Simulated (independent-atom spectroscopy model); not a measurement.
Calculated: specular X-ray reflectivity by Parratt recursion with Névot-Croce roughness and Henke factors; no beam divergence or background; θ is the grazing angle of incidence, not 2θ. Photon energy 8047.8 eV (λ = 1.5406 Å).

Question: A film of Al₂O₃ lies on GaAs (density 5.32 g/cm³, roughness 0.66 nm). What thickness, density and surface roughness give this curve?

```
θ (°)  log₁₀ R
  0.1     0.00
 0.15    -0.01
  0.2    -0.01
 0.25    -0.02
  0.3    -0.18
 0.35    -1.62
  0.4    -1.43
 0.45    -1.64
  0.5    -2.03
 0.55    -2.59
  0.6    -2.99
 0.65    -2.83
  0.7    -2.73
 0.75    -2.79
  0.8    -3.00
 0.85    -3.34
  0.9    -3.72
 0.95    -3.78
    1    -3.64
 1.05    -3.58
  1.1    -3.66
 1.15    -3.85
  1.2    -4.16
 1.25    -4.42
  1.3    -4.42
 1.35    -4.31
  1.4    -4.28
 1.45    -4.36
  1.5    -4.55
 1.55    -4.81
  1.6    -5.00
 1.65    -4.99
  1.7    -4.92
 1.75    -4.92
  1.8    -5.00
 1.85    -5.18
  1.9    -5.39
 1.95    -5.53
    2    -5.54
 2.05    -5.51
  2.1    -5.53
 2.15    -5.62
  2.2    -5.77
 2.25    -5.95
  2.3    -6.07
 2.35    -6.10
  2.4    -6.10
 2.45    -6.14
  2.5    -6.23
 2.55    -6.36
```

Answer: The curve was made with thickness 12.6 nm, density 3.4 g/cm³ and roughness 0.47 nm. In a fit the fringe spacing fixes the thickness, the fringe contrast the density (the film is lighter than the substrate, whose critical angle can dominate), and the decay at high angle the roughness. Three successive clear minima on this grid, from 1.25° to 2°, give λ/(2Δsin θ) ≈ 12 nm without a refraction correction.
